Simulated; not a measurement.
The relaxed structure here is a generated cell of PbSe: the first start was made by placing the elements on the sites of a structure type, and the end was not matched to a known phase here, so it may be hypothetical. Known forms of PbSe include space group No. 225.

The end point of a relaxation of PbSe. Space group P4/mmm (No. 123). Method: PBEsol (plane waves to 420 eV, PAW, scalar-relativistic).

```cif
data_PbSe
_chemical_formula_sum 'Se1 Pb1'
_space_group_name_H-M_alt 'P 1'
_space_group_IT_number 1
_cell_length_a 4.25640
_cell_length_b 4.25640
_cell_length_c 3.10202
_cell_angle_alpha 90.000
_cell_angle_beta 90.000
_cell_angle_gamma 90.000
loop_
_space_group_symop_operation_xyz
  'x, y, z'
loop_
_atom_site_label
_atom_site_type_symbol
_atom_site_fract_x
_atom_site_fract_y
_atom_site_fract_z
_atom_site_occupancy
Se1 Se 0.50000 0.50000 0.00000 1
Pb1 Pb 0.00000 0.00000 0.00000 1
```

```json
{
 "volume_per_atom": "28.10 Å³",
 "band_gap": "no gap (metallic)",
 "Density of states at the Fermi level": "about 0.46 states/eV/atom (0.05 eV Fermi–Dirac broadening, 11×11×15 k-mesh)",
 "shortest_distances": "Pb–Se 3.01 Å; Se–Se 3.10 Å; Pb–Pb 3.10 Å",
 "k-mesh": "11×11×15"
}
```

Band energies at high-symmetry points (eV from the Fermi level; labels of this space group; no spin-orbit coupling), from −5 eV up to 2.7 eV:

| point | energies |
|---|---|
| Γ | -3.44 -3.44 1.20 |
| X | -2.09 -1.11 -0.40 0.67 1.53 |
| M | 1.61 |
| Z | -2.07 -2.07 -0.84 |
| R | -4.14 -2.56 -0.96 0.46 2.14 |
| A | -3.92 -3.62 -3.62 -1.88 |

No spin polarisation in the result.

The run could not lose the symmetry of its start, so the end can be a saddle point.
